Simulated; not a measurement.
# Relaxing AcPd3 (AuCu3-type structure)

Method: PBEsol, scalar-relativistic; no spin polarisation; PAW, 600 eV, 8×8×8 k-mesh, Gaussian smearing of 0.05 eV. The datasets are the program's generated set soft_2.

This is a trial structure made by placing the elements on a prototype's sites, so it needn't be the stable form.

The first cell:

```
Ac Pd
1.0
     4.55939    0.00000    0.00000
     0.00000    4.55939    0.00000
     0.00000    0.00000    4.55939
Ac Pd
1 3
Direct
  0.00000 0.00000 0.00000
  0.00000 0.50000 0.50000
  0.50000 0.50000 0.00000
  0.50000 0.00000 0.50000
```

The steps in volume:

| run | level | k-mesh | kind | V (Å³/atom) | P (GPa) | E − E(final) (meV/atom) | gap on the mesh (eV) |
| --- | --- | --- | --- | --- | --- | --- | --- |
| 1 | PBEsol | 8×8×8 | fixed cell | 23.70 | -15.2 | 250.8 | metal |
| 2 | PBEsol | 8×8×8 | fixed cell | 22.51 | -13.3 | 144.6 | metal |
| 3 | PBEsol | 8×8×8 | fixed cell | 21.38 | -10.7 | 59.7 | metal |
| 4 | PBEsol | 8×8×8 | fixed cell | 20.32 | -7.1 | 0.0 | metal |

At this volume the pressure is -7.1 GPa, so the search was stopped short, and this level's equilibrium lies at a smaller volume.

The final structure (symmetry read at 0.01 Å). It takes space group Pm-3m (No. 221, cubic). Conventional cell: a = 4.331 Å, b = 4.331 Å, c = 4.331 Å, α = 90.00°, β = 90.00°, γ = 90.00°. Around Ac (site symmetry m-3m) lie 12 Pd at 3.06 Å. Pd (site symmetry 4/mmm) has 4 Ac at 3.06 Å and 8 Pd at 3.06 Å as nearest neighbours. (Neighbours are counted to 15 % beyond the shortest distance.)

| atom | site | symmetry | x | y | z |
| --- | --- | --- | --- | --- | --- |
| Ac | 1a | m-3m | 0.0000 | 0.0000 | 0.0000 |
| Pd | 3c | 4/mm.m | 0.0000 | 0.5000 | 0.5000 |

At the final geometry the gap, band path included, is zero (metallic). The runs in the table took roughly 2.5 core-minutes.

**What lies behind the numbers.**

With 75 valence electrons in the calculation's cell and no magnetic order, the bands, two electrons each, can't all be full or empty: band theory demands a metal. (Only strong correlation, outside this picture, could make a Mott insulator of it.)

Scalar-relativistic only: spin–orbit splittings of the heavy atoms' levels are missing.
